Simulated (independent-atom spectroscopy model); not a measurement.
X-ray reflectivity of MoS₂ / Sn / SiC / Ru / Si

Calculated: specular X-ray reflectivity by Parratt recursion with Névot-Croce roughness and Henke factors; no beam divergence or background; θ is the grazing angle of incidence, not 2θ. Photon energy 8047.8 eV; layers from the top.

```csv
layer,density (g/cm³),thickness (nm),roughness of its top (nm)
MoS₂,4.38,4.37,0.37
Sn,7.2,48,0.59
SiC,3.15,26.2,0.53
Ru,11.26,2.87,0.15
Si,2.33,substrate,0.63
```

(θ (°), log₁₀ R): (0.060, -0.01), (0.070, -0.01), (0.080, -0.01), (0.090, -0.02), (0.100, -0.02), (0.110, -0.02), (0.120, -0.02), (0.130, -0.02), (0.140, -0.03), (0.150, -0.03), (0.160, -0.03), (0.170, -0.03), (0.180, -0.04), (0.190, -0.04), (0.200, -0.04), (0.210, -0.05), (0.220, -0.05), (0.230, -0.06), (0.240, -0.06), (0.250, -0.07), (0.260, -0.07), (0.270, -0.08), (0.280, -0.09), (0.290, -0.10), (0.300, -0.12), (0.310, -0.14), (0.320, -0.16), (0.330, -0.20), (0.340, -0.25), (0.350, -0.33), (0.360, -0.46), (0.370, -0.61), (0.380, -0.74), (0.390, -0.98), (0.400, -1.10), (0.410, -1.08), (0.420, -1.30), (0.430, -1.61), (0.440, -1.46), (0.450, -1.59)

The reflectivity stays below one half from 0.35° on. Away from its ends the grid shows 2 minima deeper than 0.02 in log₁₀ R, and log₁₀ R is -1.6 at 0.45°.
